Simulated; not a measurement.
GaN (P6_3mc), relaxed and computed with several functionals (plane waves, PAW).

```json
[
 {"functional": "HSE06", "a (Å)": "3.183", "c (Å)": "10.370", "V (Å³/atom)": "11.37", "gap (eV)": "3.10", "B₀ by P(V) fit (GPa)": "198"},
 {"functional": "r²SCAN", "a (Å)": "?", "c (Å)": "?", "V (Å³/atom)": "?", "gap (eV)": "?", "B₀ by P(V) fit (GPa)": "?"},
 {"functional": "LDA", "a (Å)": "3.151", "c (Å)": "10.283", "V (Å³/atom)": "11.05", "gap (eV)": "2.04", "B₀ by P(V) fit (GPa)": "202"},
 {"functional": "PBE", "a (Å)": "3.217", "c (Å)": "10.495", "V (Å³/atom)": "11.76", "gap (eV)": "1.62", "B₀ by P(V) fit (GPa)": "172"}
]
```

Task: Some entries are withheld; supply them.

Result: 
- r²SCAN, a (Å): 3.182
- r²SCAN, c (Å): 10.377
- r²SCAN, V (Å³/atom): 11.37
- r²SCAN, gap (eV): 2.26
- r²SCAN, B₀ by P(V) fit (GPa): 196

Built on a structure type that need not be the filed one of that space group: GaN, P6_3mc (Ga on 2a, Ga on 2b, N on 2a, N on 2b). Not the usual ambient phase: GaN, P6_3mc (Ga on 2a, Ga on 2b, N on 2a, N on 2b). All cells were relaxed under the symmetry of their starts (and spin orders); stability against distortions was not tested throughout. Scalar-relativistic: spin–orbit coupling is off unless named, which matters more the heavier the elements.

Potentials: the later of the program's two PAW sets.

The program is a plane-wave DFT code.
